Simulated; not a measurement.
A run. Input:

Input:
```yaml
crystal:
  lattice:
    - [4.7559270791, 0.0, 0.0]
    - [-2.3779635395, 4.118753669, 0.0]
    - [0.0, 0.0, 5.2064137012]
  atoms:
    - { symbol: Be, position: [0.4698497378, 0.0, 0.3333333333] }
    - { symbol: Be, position: [0.0, 0.4698497378, 0.6666666667] }
    - { symbol: Be, position: [0.5301502622, 0.5301502622, 0.0] }
    - { symbol: F, position: [0.415093451, 0.2679055296, 0.214300605] }
    - { symbol: F, position: [0.7320944704, 0.1471879213, 0.5476339383] }
    - { symbol: F, position: [0.8528120787, 0.584906549, 0.8809672716] }
    - { symbol: F, position: [0.2679055296, 0.415093451, 0.785699395] }
    - { symbol: F, position: [0.1471879213, 0.7320944704, 0.4523660617] }
    - { symbol: F, position: [0.584906549, 0.8528120787, 0.1190327284] }
kpoints:
  mp_grid: { grid: [7, 7, 6] }
basis: { xc_grid: 2 }
hamiltonian:
  xc: pbesol
  pseudopotentials: { paw: { folder: ./paw }, kind: paw }
scf:
  occupations: { method: gaussian, width: 0.01 }
relax:
  f_tol: 0.002
  max_steps: 60
  cell: { stress_tol: 0.03 }
output: { eigenvalues: true }
```

Output (shortened):

```
Pseudopotential: Be, paw, valence charge 2
Pseudopotential: F, paw, valence charge 7
Functional definition: PBEsol
Crystal: 9 atoms, lattice volume = 101.986 Å³
Basis set: ecut = 420 eV, 1991 PW (Γ), exchange–correlation on 64×64×72 points (8 copies of the dense FFT grid, shifted against one another)
Bands: 33, of which v1, the nominal top of the filled ones, is band 24 counted from 1 (23 counted from 0)
Symmetry: 6 space group operations
Space group: P3121 (ITA 152), of the structure as read, at distance tolerance 4.7e-5 Å
k-points: 40 of 294 (time reversal used)
SCF iter   1: F=—  HF=-5087.231277 eV  |F-HF|=—  |Δ(HF+E_count)|=         —  Δρ=7.20e-2  dr2=4.05e0  ethr=3.10e-3  ⟨swp⟩=6.5  Hψ=6199  notcnv=0
preconditioner: auto → Resta (q_TF=auto, 2.406 Å⁻¹)
SCF iter   2: F=—  HF=-5086.216482 eV  |F-HF|=—  |Δ(HF+E_count)|=    1.01e0  Δρ=2.62e-2  dr2=4.08e-1  ethr=3.10e-3  ⟨swp⟩=2.3  Hψ=2803  notcnv=0  defer=122
SCF iter   3: F=—  HF=-5086.202954 eV  |F-HF|=—  |Δ(HF+E_count)|=   1.35e-2  Δρ=1.18e-2  dr2=1.31e-1  ethr=8.51e-4  ⟨swp⟩=2.0  Hψ=1436  notcnv=0  defer=122
SCF iter   4: F=—  HF=-5086.216982 eV  |F-HF|=—  |Δ(HF+E_count)|=   1.40e-2  Δρ=1.42e-3  dr2=1.39e-3  ethr=2.73e-4  ⟨swp⟩=3.0  Hψ=2396  notcnv=0  defer=122
SCF iter   5: F=—  HF=-5086.220776 eV  |F-HF|=—  |Δ(HF+E_count)|=   3.79e-3  Δρ=1.86e-4  dr2=2.46e-5  ethr=2.91e-6  ⟨swp⟩=3.0  Hψ=2395  notcnv=0  defer=122
SCF iter   6: F=—  HF=-5086.220837 eV  |F-HF|=—  |Δ(HF+E_count)|=   6.03e-5  Δρ=4.51e-5  dr2=1.82e-6  ethr=5.12e-8  ⟨swp⟩=2.0  Hψ=2510  notcnv=0  defer=122
SCF iter   7: F=-5086.220848 eV  HF=-5086.220848 eV  |F-HF|=2.54e-7  |Δ(HF+E_count)|=   1.13e-5  Δρ=6.62e-6  dr2=4.30e-8  ethr=2.08e-10  ⟨swp⟩=10.3  Hψ=7244  notcnv=0
SCF 1 converged in 7 iterations: F = -5086.220848 eV  dr2 = 4.30e-8
relax step   1: F+E_penalty+E_count = -5086.22084815 eV  Δ(F+E_penalty+E_count) = +0.000e0 eV  max|allowed force component| = 2.205e-3 eV/Å  Δτ_max = 0.0000 Å  P = +0.021 GPa  Ω = 101.986 Å³  (7 SCF iters, dr2 threshold 1.00e-7 eV, accepted)
Crystal: 9 atoms, lattice volume = 102.005 Å³
iter 1 solved again at ethr=9.57e-10 eV; its pass at ethr=3.10e-3 eV (dr2=4.59e-7 eV) is discarded
SCF iter   1: F=—  HF=-5086.220835 eV  |F-HF|=—  |Δ(HF+E_count)|=         —  Δρ=3.15e-5  dr2=4.24e-7  ethr=9.57e-10  ⟨swp⟩=2.7  Hψ=5780  notcnv=0
preconditioner: auto → Resta (q_TF=auto, 2.406 Å⁻¹)
SCF iter   2: F=—  HF=-5086.220807 eV  |F-HF|=—  |Δ(HF+E_count)|=   2.85e-5  Δρ=1.52e-5  dr2=9.73e-8  ethr=8.83e-10  ⟨swp⟩=2.0  Hψ=2044  notcnv=0
SCF iter   3: F=—  HF=-5086.220807 eV  |F-HF|=—  |Δ(HF+E_count)|=   1.05e-7  Δρ=4.71e-6  dr2=1.68e-8  ethr=2.03e-10  ⟨swp⟩=3.0  Hψ=2614  notcnv=0
SCF iter   4: F=-5086.220807 eV  HF=-5086.220807 eV  |F-HF|=1.37e-9  |Δ(HF+E_count)|=   1.64e-8  Δρ=1.09e-6  dr2=5.42e-10  ethr=5.59e-12  ⟨swp⟩=2.0  Hψ=4481  notcnv=0
SCF 2 converged in 4 iterations: F = -5086.220807 eV  dr2 = 5.42e-10
relax step   2: F+E_penalty+E_count = -5086.22080687 eV  Δ(F+E_penalty+E_count) = +4.128e-5 eV  max|allowed force component| = 1.309e-3 eV/Å  Δτ_max = 0.0002 Å  P = +0.011 GPa  Ω = 102.005 Å³  energy of the carried Pulay correction = -4.659e-5 eV  (4 SCF …
Crystal: 9 atoms, lattice volume = 102.005 Å³
iter 1 solved again at ethr=2.22e-7 eV; its pass at ethr=3.10e-3 eV (dr2=1.07e-4 eV) is discarded
SCF iter   1: F=—  HF=-5086.220888 eV  |F-HF|=—  |Δ(HF+E_count)|=         —  Δρ=2.66e-6  dr2=1.45e-9  ethr=2.22e-7  ⟨swp⟩=3.5  Hψ=10172  notcnv=0
preconditioner: auto → Resta (q_TF=auto, 2.406 Å⁻¹)
SCF iter   2: F=—  HF=-5086.220859 eV  |F-HF|=—  |Δ(HF+E_count)|=   2.99e-5  Δρ=1.23e-6  dr2=4.59e-10  ethr=3.02e-12  ⟨swp⟩=3.2  Hψ=3228  notcnv=0
SCF iter   3: F=—  HF=-5086.220859 eV  |F-HF|=—  |Δ(HF+E_count)|=  6.75e-10  Δρ=5.76e-7  dr2=1.20e-10  ethr=1.00e-12  ⟨swp⟩=2.0  Hψ=2030  notcnv=0
SCF iter   4: F=-5086.220859 eV  HF=-5086.220859 eV  |F-HF|=6.37e-12  |Δ(HF+E_count)|=  2.92e-10  Δρ=6.91e-8  dr2=2.60e-12  ethr=1.00e-12  ⟨swp⟩=2.9  Hψ=4650  notcnv=0
SCF 3 converged in 4 iterations: F = -5086.220859 eV  dr2 = 2.60e-12
relax step   3: F+E_penalty+E_count = -5086.22085858 eV  Δ(F+E_penalty+E_count) = -5.171e-5 eV  max|allowed force component| = 1.307e-3 eV/Å  Δτ_max = 0.0000 Å  P = +0.012 GPa  Ω = 102.005 Å³  stress off target by 1.81e-2 GPa  SCF on the basis re-selected at …
basis re-selected at this cell: Δ(F+E_penalty+E_count) = -5.171e-5 eV, ΔP = +0.001 GPa vs the last step
the relaxation is at rest under the 6 symmetry operations that the run kept from its start: a minimum is not shown …
SCF converged after 4 iterations
Stability not checked: this state was not tested for a lower state beside it, because too few of the mixer's solves of this state at the end of the SCF gave a …
Free energy (F): -5086.220859 eV
Harris-Foulkes:  -5086.220859 eV  (|F-HF|=6.37e-12)
Internal energy: -5086.220859 eV  (E = F + TS)
E sigma→0 (E₀):  -5086.220859 eV
Fermi energy:    2.463792 eV
--- Per-component energies (eV) ---
  E_band       = -393.691807
  E_kinetic    = 1250.364626
  E_local      = -4209.031576  (includes V_loc(G=0)·N_el)
  E_nonlocal   = 538.858585
  E_hartree    = 1558.464083
  E_xc         = -513.601319
  E_vxc        = -646.466189  (∫ρ·V_xc dr)
  E_paw        = -1361.750865  (= ΣΔE_a)
  E_vpaw       = -444.349771  (= ΣTr[D̂ρ^β])
  E_aug_tail   = 0.004274  (compensation charges beyond the density's cutoff)
  E_ewald      = -2349.811917
  E_core_change = 0.283250  (= ΣΔE_core)
  E_smearing   =  0.000000  (= −TS)
  E_closure    = 0.000000  (closes the sum)
  Σ components = -5086.220859   (vs F -5086.220859, Δ=0.00e0)
  [band-id]    e_kinetic+e_local+e_nonlocal+2·e_hartree+e_vxc+e_vpaw+e_augmentation_tail = -393.691885   (vs E_band -393.691807, Δ=-7.78e-5)
--- Forces (eV/Å), atoms counted from 1 ---
  atom   1  Be     0.00051330     0.00000000     0.00000000
  atom   2  Be    -0.00025665     0.00044453     0.00000000
  atom   3  Be    -0.00025665    -0.00044453     0.00000000
  atom   4  F     -0.00001819     0.00071324    -0.00130696
  atom   5  F     -0.00060859    -0.00037237    -0.00130696
  atom   6  F      0.00062678    -0.00034087    -0.00130696
  atom   7  F      0.00062678     0.00034087     0.00130696
  atom   8  F     -0.00001819    -0.00071324     0.00130696
  atom   9  F     -0.00060859     0.00037237     0.00130696
  max |Σ_I F_I| component: 5.85e-18 eV/Å
--- Stress (GPa, compression-positive) ---
        0.018126       0.000000       0.000000
        0.000000       0.018126       0.000000
        0.000000       0.000000      -0.000228
  P = ⅓ Tr σ = 0.0120 GPa (0.120 kbar)
--- Band table (eV; the first three rows and the last of 40) ---
  k-point 0: bands = ["-22.6475", "-21.9522", "-21.9522", "-21.7193", "-21.7193", "-21.7137", "-6.2265", "-6.2265", "-5.3725", "-5.1887", "-5.1598", "-5.1598", "-3.5896", "-3.5896", "-3.4487", "-3.3734", "-2.3883", "-2.3883", "-2.3160", "-2.3063", "-2.3063", …
  k-point 1: bands = ["-22.6190", "-22.0999", "-21.8343", "-21.7231", "-21.7148", "-21.7136", "-6.4643", "-5.9548", "-5.4081", "-5.3450", "-5.2315", "-4.9244", "-3.6461", "-3.4662", "-3.4167", "-3.2577", "-2.5440", "-2.4339", "-2.4151", "-2.3615", "-2.2902", …
  k-point 2: bands = ["-22.5371", "-22.2598", "-21.7588", "-21.7236", "-21.7178", "-21.7085", "-6.6227", "-5.7100", "-5.4826", "-5.4539", "-5.3335", "-4.6961", "-3.5461", "-3.4044", "-3.3234", "-3.0175", "-2.7644", "-2.7001", "-2.4853", "-2.4833", "-2.3331", …
  k-point 39: bands = ["-22.3390", "-22.1342", "-22.0178", "-21.7664", "-21.7442", "-21.7416", "-6.1476", "-5.9276", "-5.7287", "-5.0780", "-5.0012", "-4.9289", "-3.8585", "-3.6014", "-3.3286", "-2.9895", "-2.8287", "-2.8112", "-2.3343", "-2.2509", "-2.2464", …
--- Relaxed structure (2 steps of the walk, 2 accepted, 1 SCFs on fresh bases) ---
  F+E_penalty+E_count = -5086.22085858 eV   max|allowed force component| = 1.307e-3 eV/Å   (the final SCF, on the basis selected at the relaxed cell)
  cell:  # Å, volume = 102.0047 Å³
    - [4.75655341405715, -2.887121883575859e-11, 0.0]
    - [-2.3782767070035717, 4.119296091045529, 0.0]
    - [0.0, 0.0, 5.20600997129424]
  atoms:
    - { symbol: Be, position: [0.46982478290209734, 0.0, 0.3333333333333333] }
    - { symbol: Be, position: [-2.775905049014045e-17, 0.4698247829020974, 0.6666666666666666] }
    - { symbol: Be, position: [0.5301752170979026, 0.5301752170979025, 0.0] }
    - { symbol: F, position: [0.41511840922848375, 0.2679090989844315, 0.21427699635014755] }
    - { symbol: F, position: [0.7320909010155684, 0.1472093102440522, 0.5476103296834809] }
    - { symbol: F, position: [0.8527906897559479, 0.5848815907715162, 0.8809436630168143] }
    - { symbol: F, position: [0.26790909898443155, 0.4151184092284838, 0.7857230036498524] }
    - { symbol: F, position: [0.14720931024405218, 0.7320909010155683, 0.45238967031651917] }
    - { symbol: F, position: [0.5848815907715162, 0.8527906897559477, 0.11905633698318577] }
```

Cost: around 40 core-seconds (rough) on shared cores.

Space group P3_121. The first step of the workflow began from a Materials Project structure, measured or hypothetical; the Crystallography Open Database files this formula in space group No. 152, but the cells were not matched. Its standing as an ambient phase is unchecked. The cell was relaxed with PBEsol under the symmetry of its start; its stability against distortions is not shown here.

Potentials: the earlier of the program's two PAW sets. The files were generated under PBE; for other functionals the program regenerates the frozen cores, and for LDA and PBEsol the local potential too.

The program is a plane-wave DFT code.
